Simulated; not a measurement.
ZrSiO4:
```
ZrSiO4
1.0
   -3.30797     3.30797     2.98854
    3.30797    -3.30797     2.98854
    3.30797     3.30797    -2.98854
Zr Si O
2 2 8
Cartesian
  0.00000   0.00000   0.00000
  0.00000   3.30797   1.49427
  0.00000   0.00000   2.98854
  3.30797   0.00000   1.49427
  3.30797   2.08821  -1.08198
  4.52773   0.00000   0.41229
  0.00000   1.21976   1.90656
  2.08821   0.00000   0.41229
  3.30797   1.21976   2.57625
  1.21976   0.00000   4.07051
  3.30797  -1.21976   2.57625
  2.08821   3.30797   1.08198
```

Cartesian axes are those of the cell as given.

Give the high-frequency dielectric tensor and the Born effective charge tensors of the independent atoms from DFPT, PBEsol (plane waves, PAW).


ε∞:
```
4.12  0.00  0.00
0.00  4.12  0.00
0.00  0.00  4.35
```
Z* of atom 1 (Zr), rows: field, columns: displacement, in e:
```
5.43  0.00  0.00
0.00  5.43  0.00
0.00  0.00  4.63
```
Z* of atom 3 (Si), rows: field, columns: displacement, in e:
```
3.21  0.00  0.00
0.00  3.21  0.00
0.00  0.00  4.44
```
Z* of atom 5 (O), rows: field, columns: displacement, in e:
```
-1.13   0.00   0.00
 0.00  -3.19  -0.35
 0.00  -0.17  -2.27
```

Space group I4_1/amd. The PBEsol relaxation kept the symmetry of its start. No spin polarisation was allowed. Spin–orbit coupling is left out wherever it is not named.

Potentials: the later of the program's two PAW sets.
